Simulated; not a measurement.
The relaxed structure here is a generated cell of TiTe2: the first start was made by placing the elements on the sites of a structure type, and the end was not matched to a known phase here, so it may be hypothetical. Known forms of TiTe2 include space group No. 164.

One stationary structure of TiTe2. Space group Fm-3m (No. 225), AFLOW prototype AB2_cF12_225_a_c (C1, as in CaF2). All values below come from r2SCAN (plane waves to 500 eV, PAW, scalar-relativistic).

```xyz
3
Lattice="0.0000 3.4405 3.4405 3.4405 0.0000 3.4405 3.4405 3.4405 0.0000" Properties=species:S:1:pos:R:3 pbc="T T T"
Te     1.7203     1.7203     1.7203
Te     5.1608     5.1608     5.1608
Ti     0.0000     0.0000     0.0000
```

```yaml
volume_per_atom: 27.15 Å³
band_gap: no gap (metallic)
Density of states at the Fermi level: about 1.6 states/eV/atom (0.05 eV Fermi–Dirac broadening, 12×12×12 k-mesh)
shortest_distances: Te–Ti 2.98 Å; Te–Te 3.44 Å
k-mesh: 12×12×12
```

Band energies at high-symmetry points (eV from the Fermi level; labels of this space group; no spin-orbit coupling), from −5 eV up to 1.7 eV:

```csv
point,energies
Γ,-4.65 -4.65 -4.65 -0.44 -0.44 -0.44 -0.08 -0.08
X,-4.98 -4.98 -1.39 -1.39 -0.39 0.35 0.83 1.69
U,-4.81 -4.62 -2.00 -1.49 0.07 0.38 0.64 0.94
K,-4.81 -4.62 -2.00 -1.49 0.07 0.38 0.64 0.94
L,-3.74 -3.74 -3.44 -2.97 -2.97 -2.64 0.05 0.05 0.82
W,-3.12 -3.12 -1.31 0.19 0.42 1.07 1.07 1.22
```

No spin polarisation in the result. A magnetic state may lie lower.

The run could not lower the symmetry of its start; a shaken copy of this end point relaxes with r2SCAN to R-3m (No. 166), 0.46 eV/atom lower.
